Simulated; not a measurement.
NbN3 (ReO3 type), relaxed with PBEsol (plane waves, PAW): a = b = c = 4.0712 Å, α = β = γ = 90.00°.

| Item | Result |
|---|---|
| ΔH_f (eV/atom) | 1.18 |
| B₀ by P(V) fit (GPa) | 129 |
| spin order, net moment (μB/atom) | ferrimagnetic; net 0.70 |

The same phase is relaxed and computed with PBE in the same code. What are the cell and these values now?

a = b = c = 4.110 Å, α = β = γ = 90.00°.

- ΔH_f (eV/atom): 1.20
- B₀ by P(V) fit (GPa): 123
- spin order, net moment (μB/atom): ferrimagnetic; net 0.73

Spin orders computed, not proven ground states: NbN3, ReO3 type with PBEsol ferrimagnetic; NbN3, ReO3 type with PBE ferrimagnetic. Typed or built starts, not in the databases checked: NbN3, ReO3 type. All cells were relaxed under the symmetry of their starts (and spin orders); stability against distortions was not tested throughout. Scalar-relativistic: spin–orbit coupling is off unless named, which matters more the heavier the elements.

Potentials: the later of the program's two PAW sets.

The program is a plane-wave DFT code.

Formation energies count from the lowest solids of the elements computed at the same level, not from gases.
